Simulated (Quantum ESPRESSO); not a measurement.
Field gradients of SiO2 from the PAW reconstruction of the field gradient on a scalar-relativistic PBE ground state (a modified build of Quantum ESPRESSO, JTH datasets). The input of pw.x:

```
&CONTROL
  calculation = 'scf'
  prefix = 'x'
  pseudo_dir = './pseudo'
  outdir = './out'
  tprnfor = .true.
/
&SYSTEM
  ibrav = 0
  nat = 18
  ntyp = 2
  ecutwfc = 45
  ecutrho = 180
  occupations = 'fixed'
  nbnd = 52
/
&ELECTRONS
  conv_thr = 1e-11
/
ATOMIC_SPECIES
Si 28.085 Si.GGA_PBE-JTH.UPF
O 15.999 O.GGA_PBE-JTH.UPF
CELL_PARAMETERS angstrom
    6.245894896350     3.606069099738     2.370850000000
   -6.245894896350     3.606069099738     2.370850000000
    0.000000000000    -7.212138199475     2.370850000000
ATOMIC_POSITIONS crystal
Si     0.214380000000     0.729740000000     0.943000000000
Si     0.785620000000     0.270260000000     0.057000000000
Si     0.943000000000     0.214380000000     0.729740000000
Si     0.057000000000     0.785620000000     0.270260000000
Si     0.729740000000     0.943000000000     0.214380000000
Si     0.270260000000     0.057000000000     0.785620000000
O      0.536940000000     0.222710000000     0.970030000000
O      0.463060000000     0.777290000000     0.029970000000
O      0.970030000000     0.536940000000     0.222710000000
O      0.029970000000     0.463060000000     0.777290000000
O      0.222710000000     0.970030000000     0.536940000000
O      0.777290000000     0.029970000000     0.463060000000
O      0.834210000000     0.156580000000     0.196110000000
O      0.165790000000     0.843420000000     0.803890000000
O      0.196110000000     0.834210000000     0.156580000000
O      0.803890000000     0.165790000000     0.843420000000
O      0.156580000000     0.196110000000     0.834210000000
O      0.843420000000     0.803890000000     0.165790000000
K_POINTS automatic
4 4 4 0 0 0
```
The geometry is a computed Materials Project entry, not a measured one. It is SiO2 in R-3; whether this form has been observed was not checked. Stability against distortions was not tested. Forces on the atoms reach 0.17 eV/Å at this level.

Vzz is the sum of three terms, each taken along its main axis: the smooth valence density, the ions (nucleus and frozen core) with the augmentation charges of all other spheres, and the all-electron minus smooth density in the atom's own sphere. The split hangs on the datasets.  Cores are frozen. Against all-electron runs on small test molecules, this scheme's |Vzz| missed by −6 % on Si, −2 to +6 % on O.

| site | smooth valence density | ions and other spheres | own sphere | Vzz (a.u.) |
|---|---|---|---|---|
| Si (atoms 1, 2, 3, 4, 5, 6) | -0.111 | 0.100 | … | … |
| O1 (atoms 7, 8, 9, 10, 11, 12) | -0.479 | 0.727 | … | … |
| O2 (atoms 13, 14, 15, 16, 17, 18) | -0.490 | 0.734 | … | … |

### Question
Fill in the missing entries.

### Answer

- Si (atoms 1, 2, 3, 4, 5, 6), own sphere: -0.075
- Si (atoms 1, 2, 3, 4, 5, 6), Vzz (a.u.): -0.086
- O1 (atoms 7, 8, 9, 10, 11, 12), own sphere: 0.695
- O1 (atoms 7, 8, 9, 10, 11, 12), Vzz (a.u.): 0.944
- O2 (atoms 13, 14, 15, 16, 17, 18), own sphere: 0.688
- O2 (atoms 13, 14, 15, 16, 17, 18), Vzz (a.u.): 0.932
